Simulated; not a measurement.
ZnS:
```
ZnS
1.0
    0.00000     2.51688     2.51688
    2.51688     0.00000     2.51688
    2.51688     2.51688     0.00000
Zn S
1 1
Direct
  0.50000   0.50000   0.50000
  0.00000   0.00000   0.00000
```

Relaxed with PBE+D3(BJ). Special points in fractions of this cell's reciprocal vectors: Γ (0.000, 0.000, 0.000); X (0.500, 0.000, 0.500); U (0.625, 0.250, 0.625); K (0.375, 0.375, 0.750); L (0.500, 0.500, 0.500); W (0.500, 0.250, 0.750).

Q: List the band energies nearest the Fermi level at these points for PBE+D3(BJ) (plane waves, PAW).

A: In eV from the Fermi level; about four levels below and three above (degenerate sets whole), none deeper than 8.9 eV; … stands for higher levels left out; points with the same levels are listed once.

```tsv
k	below	above
Γ	-6.38 -6.38 -6.38 -0.67 -0.67 -0.67	2.06 …
X	-5.48 -2.67 -2.67 -0.32	5.30 …
U	-5.95 -4.65 -4.42 -1.83	1.79 6.90 …
L	-6.20 -6.20 -5.47 -0.11 -0.11	3.83 …
W	-5.82 -4.12 -4.12 -3.71	3.59 6.83 …
```

Space group Fm-3m (rock salt). This is a known high-pressure phase of the composition, computed here at zero pressure and temperature. Symmetry was held in the PBE+D3(BJ) relaxation; whether a distortion lowers the energy is not shown.

Potentials: the later of the program's two PAW sets.
